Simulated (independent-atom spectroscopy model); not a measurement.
# NaHoSe₂: neutron scattering length density

Material: NaHoSe₂, density 5.699 g/cm³ (from a DFT-relaxed cell). Calculated from tabulated bound coherent scattering lengths (real part) and cross sections, with absorption scaled as 1/v; nuclear scattering only. The tabulated length and coherent cross section of Ho come from different measurements.

Wavelength 4 Å.

- Scattering length density: 2.78 × 10⁻⁶ Å⁻²
- Critical q: 0.0118 Å⁻¹
- Absorption coefficient: 1.96 cm⁻¹
- Incoherent coefficient: 0.0260 cm⁻¹
- N × coherent cross section (no crystal structure): 0.255 cm⁻¹
- 1/e length, absorption and incoherent: 5.04 mm
- X-ray scattering length density at Cu Kα (rₑNΣf₁, Henke): 36.0 × 10⁻⁶ Å⁻²
